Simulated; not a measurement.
TiCu:
```cif
data_Cu2Ti2
_chemical_formula_sum 'Ti2 Cu2'
_space_group_name_H-M_alt 'P4/nmm :1'
_space_group_IT_number 129
_space_group_name_Hall 'P 4ab 2ab -1ab'
_cell_length_a 3.12476
_cell_length_b 3.12476
_cell_length_c 5.91761
_cell_angle_alpha 90.000
_cell_angle_beta 90.000
_cell_angle_gamma 90.000
loop_
_space_group_symop_operation_xyz
  'x, y, z'
  '-y+1/2, x+1/2, z'
  '-x, -y, z'
  'y+1/2, -x+1/2, z'
  'x+1/2, -y+1/2, -z'
  '-y, -x, -z'
  '-x+1/2, y+1/2, -z'
  'y, x, -z'
  '-x+1/2, -y+1/2, -z'
  'y, -x, -z'
  'x+1/2, y+1/2, -z'
  '-y, x, -z'
  '-x, y, z'
  'y+1/2, x+1/2, z'
  'x, -y, z'
  '-y+1/2, -x+1/2, z'
loop_
_atom_site_label
_atom_site_type_symbol
_atom_site_symmetry_multiplicity
_atom_site_Wyckoff_symbol
_atom_site_fract_x
_atom_site_fract_y
_atom_site_fract_z
_atom_site_occupancy
Ti1 Ti 2 c 0.00000 0.50000 0.35555 1
Cu1 Cu 2 c 0.50000 0.00000 0.11077 1
```

Relaxed with PBE.

Task: Decompose the optical modes at the zone centre into irreducible representations, and say which are infrared and Raman allowed.

Result: Point group 4/mmm: Γ_opt = 2A1g + A2u + 2Eg + Eu. Infrared: A2u, Eu. Raman: A1g, Eg.

Task: Assign frequencies (DFPT, PBE (plane waves, PAW)).

Result: Eg 173, A1g 181, Eu 187, A2u 213, Eg 258, A1g 298 cm⁻¹.

The workflow started from a Materials Project entry (that database holds measured and hypothetical structures alike); the Crystallography Open Database files this formula in space group No. 129, but the cells were not matched. Whether it is the stable phase at ambient conditions was not checked. The cell was relaxed with PBE under the symmetry of its start; of distortions, only those at the zone centre were tested. The run is not spin-polarised. As this level gives no gap, phonon frequencies hold no LO–TO term and depend on the k-mesh and smearing (Fermi–Dirac, 0.1 eV here).

Potentials: the later of the program's two PAW sets.
